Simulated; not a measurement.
Starting cell, MgSe (rock salt):

```xyz
4
Lattice="0.0000 5.4722 5.4722 2.7361 0.0000 2.7361 2.7361 2.7361 0.0000" Properties=species:S:1:pos:R:3 pbc="T T T"
Se     0.0000     0.0000     0.0000
Se     2.7361     5.4722     2.7361
Mg     2.7361     2.7361     2.7361
Mg     2.7361     5.4722     5.4722
```

A phonon eigenvector at L = (0.5, 0.0, 0.0) is frozen into this cell: atom i moves by Q times the vector below, so Q is the largest atomic displacement, in Å. The cell is held. It is one choice among 2 degenerate patterns. (q is in reciprocal vectors of the primitive cell; the cell shown is doubled to hold the pattern.)

```json
[
 {"atom": "Se1", "x": "0.285", "y": "-0.520", "z": "0.805"},
 {"atom": "Se2", "x": "-0.285", "y": "0.520", "z": "-0.805"}
]
```

Atoms not listed stay in place.

Calculation: r2SCAN (plane waves to 500 eV, PAW, scalar-relativistic). k mesh 5×10×10 (Γ-centred), Fermi-Dirac smearing 0.05 eV. MgSe was relaxed with its symmetry unable to fall.

```tsv
Q (Å)	−dE/dQ from forces (eV/Å)
-0.180	1.173
-0.150	0.958
-0.120	0.753
-0.090	0.557
-0.060	0.367
-0.030	0.182
0.000	0.000
0.030	-0.182
0.060	-0.367
0.090	-0.557
0.120	-0.753
0.150	-0.958
0.180	-1.173
```

Task: What harmonic wavenumber does the curvature at Q = 0 give?

Result: 102 cm⁻¹. E″ = 6.07 eV/Å², M = Σ mᵢ|uᵢ|² = 157.9 u, ν̃ = 521.5·√(|E″|/M).

(For displaced atoms, the force is minus the slope of the energy, and its curvature is a force constant, which sets phonon frequencies.)
